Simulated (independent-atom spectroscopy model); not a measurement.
## Li₄Mn₂Fe₃Cu₃O₁₆: ion backscattering

Material: Li₄Mn₂Fe₃Cu₃O₁₆, density 4.457 g/cm³ (from a DFT-relaxed cell). Simulated ion backscattering from a thin film (Rutherford cross sections with L'Ecuyer screening, mean atomic weights, no energy loss or resonances); ideal resolution, and atoms about as light as the ion give no peak.

Conditions: 1 MeV ⁴He ions, scattering angle 170°.

```
energy (keV)  assignment  relative intensity  kinematic factor  cross section (b/sr)
          73          Li                0.65            0.0733                0.0213
         362           O                36.3            0.3625                 0.296
         748          Mn                49.5            0.7485                  3.23
         752          Fe                80.3            0.7520                  3.49
         779          Cu               100.0            0.7785                  4.35
```

**Question.** How do the shares of the listed intensity compare with the atomic fractions?

**Answer.** Cu: 37.5 % of the intensity, 10.7 % of the atoms; Fe: 30.1 % of the intensity, 10.7 % of the atoms; Mn: 18.6 % of the intensity, 7.1 % of the atoms; O: 13.6 % of the intensity, 57.1 % of the atoms; Li: 0.2 % of the intensity, 14.3 % of the atoms. The Rutherford cross section grows roughly as Z².
